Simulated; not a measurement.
Candidates compared on computed values. In a very short channel light carriers are fast but leak by tunnelling from source to drain; heavy ones do the reverse.

monolayer MoS2 (P-6m2) serves as the reference. Channel length 10 nm, a square barrier of 0.3 eV, transport along x; k_BT = 0.02585 eV.

Methods, by column: gap, electron mass along x, electron mass along y, hole mass along x: HSE06, full bands of the free sheet, 300 K. Band-transport values of all rows: cell and atoms relaxed with PBE.

Runs started from generated or typed cells of the structure named: monolayer SnO (Pmn2₁); monolayer PbI2 (P-3m1); monolayer SnS2 (P-3m1); monolayer ZrSe2 (P-3m1); monolayer MoS2 (P-6m2); monolayer MoTe2 (P-6m2). Spin–orbit coupling is left out unless named; no shift is given for monolayer SnO (Pmn2₁), monolayer PbI2 (P-3m1), monolayer SnS2 (P-3m1), monolayer ZrSe2 (P-3m1), monolayer MoS2 (P-6m2), monolayer MoTe2 (P-6m2).

```tsv
crystal	E_g (eV)	electron mass along x (mₑ)	electron mass along y (mₑ)	hole mass along x (mₑ)
monolayer SnO (Pmn2₁)	3.44	0.35	7.2	1.1
monolayer PbI2 (P-3m1)	3.26	0.30	0.30	1.4
monolayer SnS2 (P-3m1)	2.38	0.38	0.38	0.51
monolayer ZrSe2 (P-3m1)	1.16	0.39	0.39	0.25
monolayer MoS2 (P-6m2), reference	2.13	0.41	0.41	0.68
monolayer MoTe2 (P-6m2)	1.49	0.56	0.56	0.70
```

Definitions used: v = √(2k_BT/πm) = 0.538×10⁷ cm/s/√m; attenuation = 0.8686 × 5.123 nm⁻¹ × √(mφ) × L; anisotropy = m_y/m_x (over 1 adds states across the channel). The masses are averages over all valleys. SnS2 and ZrSe2 have their conduction edge in three elongated valleys at M, which average to equal masses along x and y: their anisotropy of 1 doesn't mean round valleys, and their velocity and attenuation are rough, since each valley has its own mass along x.

Task: Work out injection velocity, tunnelling attenuation and mass anisotropy for monolayer SnO (Pmn2₁).

Result: 
v = 0.538/√0.35 = 0.91 × 10⁷ cm/s; tunnelling attenuation: 0.8686 × 5.123 × √(0.35 × 0.3) × 10 = 14.4 decades; mass anisotropy: 7.2/0.35 = 20.57.

Task: Which order results for injection velocity (highest first)?

Result: The same steps for every row:

| crystal | injection velocity (10⁷ cm/s) | tunnelling attenuation (decades) | mass anisotropy |
|---|---|---|---|
| monolayer SnO (Pmn2₁) | 0.91 | 14.4 | 20.57 |
| monolayer PbI2 (P-3m1) | 0.98 | 13.3 | 1.00 |
| monolayer SnS2 (P-3m1) | 0.87 | 15.0 | 1.00 |
| monolayer ZrSe2 (P-3m1) | 0.86 | 15.2 | 1.00 |
| monolayer MoS2 (P-6m2), reference | 0.84 | 15.6 | 1.00 |
| monolayer MoTe2 (P-6m2) | 0.72 | 18.2 | 1.00 |

By injection velocity (highest first): monolayer PbI2 (P-3m1) (0.98 ± 0.059) ≈ monolayer SnO (Pmn2₁) (0.91 ± 0.055) ≈ monolayer SnS2 (P-3m1) (0.87 ± 0.052) ≈ monolayer ZrSe2 (P-3m1) (0.86 ± 0.052) ≈ monolayer MoS2 (P-6m2) (0.84 ± 0.050), monolayer MoTe2 (P-6m2) (0.72 ± 0.043). The ± follows from allowances picked for this note (electron mass along x 12 %), carried to first order and added in quadrature; ≈ joins neighbours closer than their two ± added in quadrature. At the edge of that rule, so that a last digit could turn the call: monolayer MoS2 (P-6m2) and monolayer SnO (Pmn2₁). On this figure 1 of 5 candidates do clearly better than the reference. That one, PbI2, has a conduction edge of Pb 6p states, which the spin–orbit coupling left out here lowers and reshapes; its gap, electron mass and lead are therefore provisional, and the ± doesn't cover this.

Task: How does electron mass along x go with gap in this set, and what is the usual reason?

Result: The usual expectation is that electron mass along x rises with gap (wider gaps go with weaker band mixing). These rows show the reverse (rank correlation −0.77 over 6 rows).

Gaps of free sheets are far larger in many-body theory, and substrates screen them again. Contacts, which limit most such devices, are not treated. Rows are free-standing perfect sheets; whether each has been made was not checked. The SnO sheet is a hypothetical GeS-type one; the known layers of SnO are tetragonal (litharge type), and its masses don't carry over to them. Rows were sampled with a lean to familiar crystals, related or not, whatever their agreement with measurement; tables with many equal figures were not kept. Limits of the draw: gap over 0.4 eV, electron mass along x under 3 mₑ. As a rule kept out of such tables: 4f compounds, open-shell compounds run without a Hubbard term, cells found unstable in the tests at hand, cells close to a higher symmetry, and runs set to a pressure or over 12 % in volume from the crystal's fullest run.
